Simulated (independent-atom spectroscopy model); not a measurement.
**V₃PN: microprobe k-ratios**

Material: V₃PN, density 5.958 g/cm³ (from a DFT-relaxed cell). k-ratios are calculated against notional pure-element standards by Monte Carlo with 8000 tracks; absorption is included, secondary fluorescence is not, and H to Be give no line. Absorption of lines under 1 keV comes from tables that are poor there, so their k-ratios are uncertain by tens of per cent; lines near an edge of the matrix are ill-defined too.

Beam 15 keV at normal incidence, take-off angle 40°.

```
line  mass share (%)  k-ratio  k / mass fraction  escaping fraction  mean depth (nm)
V Kα            77.3    0.738               0.96               0.97              250
P Kα            15.7    0.143               0.91               0.78              300
N Kα             7.1   0.0369               0.52               0.24              340
```

Run: 0.77 s of CPU time on 1 thread of Intel(R) Xeon(R) Processor @ 2.60GHz (shared host), peak memory 0.87 GiB. The time includes the standards where they had not yet been cached.
